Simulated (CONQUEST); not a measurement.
CONQUEST run on Ti (P1, 4 atoms in the cell; from Materials Project mp-46, changed as shown): self-consistent single point.

Level of theory: PBEsol, numerical atomic orbitals double-zeta with polarisation (the shipped basis), PseudoDojo norm-conserving potentials made for PBEsol (CONQUEST).

The change in words: atoms moved at random. Reference geometry (P6_3/mmc):
```xyz
4
Lattice="2.9357 0.0000 0.0000 0.0000 5.0848 0.0000 0.0000 0.0000 4.6409" Properties=species:S:1:pos:R:3 pbc="T T T"
Ti     0.0000     1.6949     1.1602
Ti     1.4679     0.8475     3.4806
Ti     1.4679     4.2374     1.1602
Ti     0.0000     3.3899     3.4806
```

Reference input (self-consistent single point, DFT, PBEsol, numerical atomic orbitals double-zeta with polarisation (the shipped basis), PseudoDojo norm-conserving potentials made for PBEsol): basis = DZP; Diag.MPMeshX, Y, Z = 10 6 6; potentials = PseudoDojo norm-conserving PBEsol; Grid.GridCutoff = 140 Ha; DM.SolutionMethod = diagon; Diag.kT = 0.001837 Ha; Diag.GammaCentred = true; minE.SCTolerance = 1.0e-06; SC.MaxIters = 100; SC.LinearMixingFactor = 0.3; SC.KerkerPreCondition = true; SC.KerkerFactor = 0.5 1/bohr. This run's input differs from it in these lines:

```diff
@@ -36,6 +36,6 @@
 4
-    0.000000000     0.333333000     0.250000000  1 T T T
-    0.500000000     0.166667000     0.750000000  1 T T T
-    0.500000000     0.833333000     0.250000000  1 T T T
-    0.000000000     0.666667000     0.750000000  1 T T T
+    0.987204000     0.336190000     0.254126000  1 T T T
+    0.500740000     0.160533000     0.741549000  1 T T T
+    0.514539000     0.832831000     0.250434000  1 T T T
+    0.997517000     0.670446000     0.753890000  1 T T T
```

The program printed (abridged):

```
    new_SC_potl: Starting.  Tolerance:  0.10000E-05

    PulayMixSC: Starting Pulay mixing, A_up =  0.300 A_dn =  0.300
    PulayMixSC: Spin non-polarised calculation.
    PulayMixSC: with Kerker preconditioning, q0 =  0.500
          Harris-Foulkes Energy            :     -6454.671577581299061 eV
          GroundState Energy (E-(1/2)TS)   :     -6454.686097394696844 eV
          Free Energy (E-TS)               :     -6454.700617208094627 eV
          DFT Total Energy                 :     -6452.913282290186544 eV
          Total number of electrons        :        48.000000000000355
   [... lines left out ...]
          Total number of electrons        :        48.000081578242792
    PulayMixSC: Pulay iteration    20 residual:              0.10381E-05
          Harris-Foulkes Energy            :     -6453.867137677066239 eV
          GroundState Energy (E-(1/2)TS)   :     -6453.885032882472842 eV
          Free Energy (E-TS)               :     -6453.902928087880355 eV
          DFT Total Energy                 :     -6453.867137105726215 eV
          Total number of electrons        :        48.000082159456070
    PulayMixSC: Pulay iteration    21 residual:              0.89065E-06
    PulayMixSC: Reached SCF tolerance of  0.89065E-06 after     21 iterations
      | Number of electrons      =        48.000082
      |* band energy as 2Tr[K.H] =     -1637.503995468073754 eV
      |  screened ion-ion energy =     -4976.727272065869329 eV
      |  Ha correction           =        46.294240132641065 eV
      |  XC correction           =       114.069726825529045 eV
      | GS Energy as E-(1/2)TS   =     -6453.885032882472842 eV
      | Free Energy as E-TS      =     -6453.902928087880355 eV
      |* Harris-Foulkes energy   =     -6453.867137677066239 eV
      |* DFT total energy        =     -6453.867137105726215 eV
      |  estimated accuracy      =        -0.000000571340256 eV

    force: Forces on atoms (eV/a0)
    force:  Atom   X              Y              Z
   [... lines left out ...]
    force: Maximum force :        0.14413872(eV/a0) on atom         2 in y direction
   [... lines left out ...]
    force: Force Residual:        0.17474086 eV/a0
    force: Total stress:          2.63432932     0.10501784     0.06283327 GPa
                             0.10501784     2.27525783     0.00526803
                             0.06283327     0.00526803     2.00076177
    force: Average pressure:     -2.30344964 GPa

    force: Finished force
    get_E_and_F: Change in energy during last step of electronic optimisation: -0.84701E-06
```

The run converged in 21 iterations. CONQUEST prints the stress tensor with tension positive. Against the reference run the free energy goes up by 6.4 meV/atom, the pressure goes from -2.45 to -2.30 GPa and the largest force goes from under 0.1 to 0.41 eV/Å.

The program uses no crystal symmetry, so grid and mesh can part values that symmetry would make equal. The atom-centred basis is finite, which shifts total energies, pressures and forces against plane waves. The structure comes from a collection of computed structures, made at another level of theory; the collection holds predicted forms beside known ones.

Cost on one core: roughly 5 core-minutes.
